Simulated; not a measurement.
AgW:
```xyz
4
Lattice="1.3433 -5.4530 0.0000 1.3433 5.4530 0.0000 0.0000 0.0000 4.4647" Properties=species:S:1:pos:R:3 pbc="T T T"
Ag     1.3433    -2.0126     1.1162
W      1.3433    -4.8102     1.1162
Ag     1.3433     2.0126     3.3485
W      1.3433     4.8102     3.3485
```

Relaxed with PBEsol. Special points in fractions of this cell's reciprocal vectors: Γ (0.000, 0.000, 0.000); Y (-0.500, 0.500, 0.000); C0 (-0.265, 0.735, 0.000); Σ0 (0.265, 0.265, 0.000); Z (0.000, 0.000, 0.500); A0 (0.265, 0.265, 0.500); E0 (-0.265, 0.735, 0.500); T (-0.500, 0.500, 0.500); S (0.000, 0.500, 0.000); R (0.000, 0.500, 0.500).

Q: List the band energies nearest the Fermi level at these points for DFT-PBEsol with PAW potentials.

A: In eV from the Fermi level; about four levels below and three above (degenerate sets whole), none deeper than 8.9 eV; points with the same levels are listed once.

```csv
k,below,above
Γ,-3.79 -2.73 -2.35 -1.96,0.28 0.96 1.39
Y,-2.97 -2.88 -1.89 -1.76,0.97 1.40 2.44
C0,-1.58 -0.53 -0.48 -0.10,0.26 0.61 1.53
Z,-2.39 -2.39 -0.35 -0.35,1.58 1.58 2.51 2.51
A0,-2.12 -2.12 -1.07 -1.07,0.56 0.56 1.57 1.57
T,-2.30 -2.30 -1.55 -1.55,1.77 1.77 3.31 3.31
S,-2.18 -1.79 -1.05 -0.50,0.20 0.32 0.99
R,-2.27 -2.27 -1.19 -1.19,0.25 0.25 2.21 2.21
```

Space group Cmcm. The start of the workflow was typed in or built on a structure type; neither database checked (COD, Materials Project) lists it. Its standing as an ambient phase is unchecked. The cell was relaxed with PBEsol under the symmetry of its start; whether a distortion lowers the energy is not shown. No spin polarisation was allowed. Its formation energy is positive at this level, so the cell may be metastable or incomplete. Spin–orbit coupling is left out wherever it is not named.

Potentials: the earlier of the program's two PAW sets. The files were generated under PBE; for other functionals the program regenerates the frozen cores, and for LDA and PBEsol the local potential too.
